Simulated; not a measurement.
# Be12W: computed property card

Be$_{12}$W:
```xyz
13
Lattice="-3.5858 3.5858 2.0908 3.5858 -3.5858 2.0908 3.5858 3.5858 -2.0908" Properties=species:S:1:pos:R:3 pbc="T T T"
Be     0.0000     2.5144     0.0000
Be     0.0000     4.6573     0.0000
Be     1.7929     1.7929     1.0454
Be     1.7929    -1.7929     1.0454
Be     4.6573     0.0000     0.0000
Be     2.5144     0.0000     0.0000
Be     3.5858     2.0754     0.0000
Be     0.0000     1.5104     2.0908
Be    -1.7929     1.7929     1.0454
Be     1.7929     1.7929    -1.0454
Be     2.0754     3.5858     0.0000
Be     1.5104     0.0000     2.0908
W      0.0000     0.0000     0.0000
```

Space group I4/mmm (No. 139); conventional cell a = 7.1716 Å, b = 7.1716 Å, c = 4.1816 Å, α = 90.00°, β = 90.00°, γ = 90.00°.

Method: PBEsol in a plane-wave PAW code. Geometry: relaxed at this level of theory. Other levels are named where they apply.

### Cell and energy

```yaml
volume_per_atom: 8.27 Å³
density: 4.51 g/cm³
Formation energy from the elements (no fitted shifts): -0.100 eV/atom
```

### Electronic structure

```yaml
electronic_character: metallic (no gap)
Density of states at the Fermi level: 0.09 states/eV per atom (mean over ±0.08 eV)
Gap with spin–orbit coupling: none (metallic)
```

### Mechanics

```yaml
Bulk modulus (Birch–Murnaghan fit): 148 GPa
Pressure derivative B′: 3.6
Elastic constants (relaxed ions, GPa): C11 = 407, C12 = -3.1, C13 = 44.3, C33 = 347, C44 = 160, C66 = 137
mechanical_stability: stable (all eigenvalues of C positive)
hill_bulk_and_shear_moduli: 148 and 162 GPa
Young's modulus: 356 GPa
Poisson's ratio: 0.10
debye_temperature_from_the_elastic_constants: 964 K
```

### Phonons

```yaml
highest_zone_centre_frequency: 851 cm⁻¹
zone_centre_stability: no imaginary mode at Γ
```

The first step of the workflow began from a Materials Project structure, measured or hypothetical; the Crystallography Open Database copy checked does not list it. Its standing as an ambient phase is unchecked. The cell was relaxed with PBEsol under the symmetry of its start. No spin polarisation was allowed. As this level gives no gap, shear constants depend on the k-mesh and smearing (Fermi–Dirac, 0.1 eV here). As this level gives no gap, phonon frequencies hold no LO–TO term and depend on the k-mesh and smearing (Fermi–Dirac, 0.1 eV here). Axis ratios of metals converge slowly with the k-mesh, so a and c are less sure than the volume. The references are the lowest solids computed at this level, not always the standard phases. Spin–orbit coupling is left out wherever it is not named.

Potentials: the later of the program's two PAW sets.
